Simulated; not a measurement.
AlPd (CsCl type, Pm-3m) at seven volumes, DFT-PBEsol with PAW potentials, scaled uniformly. One row is withheld.

| V (Å³/atom) | P (GPa) |
|---|---|
| 12.805 | ? |
| 13.227 | 12.18 |
| 13.649 | 5.57 |
| 14.071 | 0.00 |
| 14.493 | -4.70 |
| 14.915 | -8.67 |
| 15.337 | -12.01 |

**Question.** Fit the shown pressures and predict the withheld one.

**Answer.** Third-order Birch–Murnaghan: P = (3/2)B₀(x^(7/2) − x^(5/2))[1 + (3/4)(B′ − 4)(x − 1)] with x = (V₀/V)^(2/3). Least squares on the six rows gives V₀ = 14.071 Å³/atom, B₀ = 170.4 GPa, B′ = 4.67. At V = 12.805, x = 1.0649 and P = 20.03 GPa. The run itself gave 20.03 GPa.

The start of the workflow was typed in or built on a structure type; the Crystallography Open Database copy checked does not list it. Whether it is the stable phase at ambient conditions was not checked. The cell was relaxed with PBEsol under the symmetry of its start; whether a distortion lowers the energy is not shown. The run is not spin-polarised.

Potentials: the earlier of the program's two PAW sets. The files were generated under PBE; for other functionals the program regenerates the frozen cores, and for LDA and PBEsol the local potential too.
